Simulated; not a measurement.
Cs$_{2}$SnI$_{6}$ in space group Fm-3m (No. 225; Cs on 8c, Sn on 4a, I on 24e) at seven volumes, DFT-PBEsol with PAW potentials, atoms relaxed at each in a fixed cubic cell. One row is withheld.

```
V (Å³/atom)  P (GPa)
-----------  -------
38.997          1.52
40.282          0.88
41.568          0.37
42.853          0.00
44.139         -0.29
45.425         -0.49
46.710             ?
```

Q: Fit the shown pressures and predict the withheld one.

A: P = (3/2)B₀(x^(7/2) − x^(5/2))[1 + (3/4)(B′ − 4)(x − 1)] with x = (V₀/V)^(2/3). Least squares on the six rows gives V₀ = 42.841 Å³/atom, B₀ = 10.9 GPa, B′ = 8.70. At V = 46.710, x = 0.9440 and P = -0.64 GPa. The run itself gave -0.67 GPa.

Symmetry was held in the PBEsol relaxation. Spin–orbit coupling is left out wherever it is not named.

Potentials: the later of the program's two PAW sets.
